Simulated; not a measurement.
A generated cell, not matched to a known phase here, of LiNbN₂: Fd-3m, origin choice 1 (No. 227), cF32; a = 8.787 Å, b = 8.787 Å, c = 8.787 Å, α = 90.00°, β = 90.00°, γ = 90.00°; Li 8a (0.000, 0.000, 0.000); Nb 8b (0.500, 0.500, 0.500); N 16d (0.625, 0.625, 0.625). Calculation: PBEsol (plane waves to 420 eV, PAW, scalar-relativistic). Element references, the lowest calculated here: Li (Fm-3m, not the ambient form), Nb (Im-3m), N (Pa-3); gases are represented by their molecular solids.

Total energies (eV/atom, σ → 0; comparable only within this code, potentials and settings):

```tsv
phase	E (eV/atom)
LiNbN2 (Fd-3m)	-1364.215
Li (Fm-3m)	-203.001
Nb (Im-3m)	-4495.485
N (Pa-3)	-378.486
```

Problem. What is the formation energy of this Fd-3m form of LiNbN2 from the elements?

Solution. E_f = -1364.215 − [1 × (-203.001) + 1 × (-4495.485) + 2 × (-378.486)] / 4 = -0.35 eV/atom (-1.4 eV per formula unit).

A lower structure of this composition may exist.

Static energies, no anion corrections, no zero-point energy. Values are rounded to 0.01 eV/atom. Not shown to be the ambient phase of their composition (a lower form may be missing, and a cell relaxed within its start's symmetry can be a saddle point): LiNbN2 (Fd-3m). The compounds carry no spin polarisation.
